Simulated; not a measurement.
# CmSe2 (fluorite structure)

Computed with an electronic-structure code (plane waves, PAW, 420 eV cutoff): LDA, scalar-relativistic, collinear spin, Γ-centred 8×8×8 mesh, 0.05 eV Gaussian smearing; PAW files: the program's generated set soft_2.

```
Cm Se
1.0
     0.00000    3.43623    3.43623
     3.43623    0.00000    3.43623
     3.43623    3.43623    0.00000
Cm Se
1 2
Direct
  0.00000 0.00000 0.00000
  0.25000 0.25000 0.25000
  0.75000 0.75000 0.75000
```

This is a trial structure; measured cells of the compound in the Crystallography Open Database are in space group P4/nmm.

Magnetic state: ferromagnetic, site spin moments Cm 6.44; Se -0.25 μB.

At this volume the pressure is -4.8 GPa, so the search was stopped short, and this level's equilibrium lies at a smaller volume.

Path: Γ–X–U | K–Γ–L–W–X, with Γ = (0.000, 0.000, 0.000), X = (0.500, 0.000, 0.500), U = (0.625, 0.250, 0.625), K = (0.375, 0.375, 0.750), L = (0.500, 0.500, 0.500), W = (0.500, 0.250, 0.750) in reciprocal vectors of the calculation's cell.

Task: Is it a metal or an insulator, and if it has a gap, where are the band edges on this path?

Result: A metal: bands cross the Fermi level.

Levels between -4 and 4 eV from the Fermi level at the path's named points:
| point | spin | below E_F (eV) | above E_F (eV) |
| --- | --- | --- | --- |
| Γ | up | -3.39 -3.39 -3.39 -2.15 -2.15 -2.15 -1.88 -1.88 -1.88 -1.66 | 0.76 0.76 0.76 2.40 2.40 3.78 |
| Γ | down | -3.38 -3.38 -3.38 -0.29 -0.29 -0.29 | 1.62 1.62 1.62 1.72 2.22 2.22 2.22 3.03 3.03 |
| X | up | -2.86 -2.86 -2.16 -1.97 -1.91 -1.91 -1.84 -1.49 -1.49 -0.36 -0.36 | 1.65 1.76 3.81 |
| X | down | -2.62 -2.62 -0.33 -0.33 | 0.03 1.39 1.49 1.49 1.59 1.75 1.75 2.24 2.65 |
| U and K | up | -3.00 -2.71 -2.18 -2.06 -1.90 -1.90 -1.87 -1.74 -1.47 -0.89 -0.29 | 1.23 2.74 3.81 |
| U and K | down | -2.90 -2.44 -1.05 -0.44 -0.04 | 1.45 1.52 1.55 1.58 1.59 1.73 2.42 3.34 |
| L | up | -2.61 -2.61 -2.51 -2.39 -2.33 -2.33 -1.92 -1.90 -1.90 -1.88 -0.79 -0.55 -0.55 | 3.08 3.08 |
| L | down | -2.59 -2.59 -2.37 -1.88 -1.36 -1.36 | 1.36 1.52 1.52 1.62 1.91 1.91 1.92 3.84 3.84 |
| W | up | -3.43 -2.24 -2.24 -2.17 -1.89 -1.88 -1.88 -1.81 -1.20 -1.20 -0.25 | 1.40 3.15 3.59 |
| W | down | -3.39 -1.66 -1.66 -0.19 -0.08 | 1.45 1.53 1.53 1.61 1.65 1.65 2.49 3.90 |

Without a U the 5f levels of Cm lie too near the Fermi level, so their share of the states there, and what hangs on it, is overstated. No spin–orbit coupling, a notable omission for heavy elements. The run wasn't fully tested for a lower electronic state. Site moments are of spin, integrated over atomic spheres. Only parallel moments were tried, so the real magnetic order may be another.

The run behind this (3 atoms in its input, 2 SCF iterations) took 13 s (wall time) on 4 threads (processor not recorded). The program was a development build.
